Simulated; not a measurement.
FeAs2 in space group Pnnm (No. 58; Fe on 2a, As on 4g), the unnamed program at the PBE level (PAW), all energies at zero smearing, with the estimated change up to a 700 eV cutoff added, with one set of potentials and settings (totals compare only within such a set). Cell of 6 atoms (2 Fe, 4 As): -28387.111 eV.

| element | reference phase | E (eV/atom) |
|---|---|---|
| Fe | Im-3m, 1 atoms in the cell, spin-polarised | -4480.4888 |
| As | R-3m, 2 atoms in the cell | -4856.1377 |

Formation energy per atom, worked out: (-28387.111 − 2×(-4480.4888) − 4×(-4856.1377))/6 = -0.264 eV/atom (-25 kJ per mol of atoms), at 0 K, without zero-point energy or fitted corrections.

The first step of the workflow began from a Materials Project structure, measured or hypothetical; the Crystallography Open Database files this formula in space group No. 58, but the cells were not matched. Its standing as an ambient phase is unchecked. The cell was relaxed with PBE under the symmetry of its start; its stability against distortions is not shown here. The run is not spin-polarised. The references are the lowest solids computed at this level, not always the standard phases.

Potentials: the later of the program's two PAW sets.
